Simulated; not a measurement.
Computed with an electronic-structure code (plane waves, PAW, 600 eV cutoff): PBEsol, scalar-relativistic, no spin polarisation, 8×8×8 k-mesh, Gaussian smearing of 0.05 eV. The datasets are the program's generated set soft_2.

A compound XSe has these computed properties.

```yaml
Space_group: R-3m (No. 166)
Conventional_cell: a = 4.402 Å, b = 4.402 Å, c = 10.819 Å, α = 90.00°, β = 90.00°, γ = 120.00°
Volume: 30.25 Å³/atom
Band_gap: zero (metallic)
Density_of_states_at_the_Fermi_level: 0.67 states/(eV·atom)
f_electrons_orthogonalised_atomic_orbitals: X 0.49
Formation_energy_from_the_elements_0_K_uncorrected: -1.91 eV/atom
Bulk_modulus_Birch–Murnaghan: 72 GPa
```

Sites: X on 3b, Se on 3a.

Task: Which element is X?
A. Fr
B. Th
C. Ac
D. Pa

Result: C. X is Ac, so the compound is AcSe.

The structure was built from a prototype; whether the compound forms in it isn't claimed.

Spin–orbit coupling, which matters for such heavy elements, is left out. The cell is a metal with an odd number of electrons, and spin polarisation wasn't tried.

Wall times with 2 atoms in the input, where recorded: PBEsol fixed-volume relaxation (4 runs), 13 to 14 s each; PBEsol single point, 21 s. They ran on 4 threads (processor not recorded). Each time covers all that its run computed. The program was a development build.
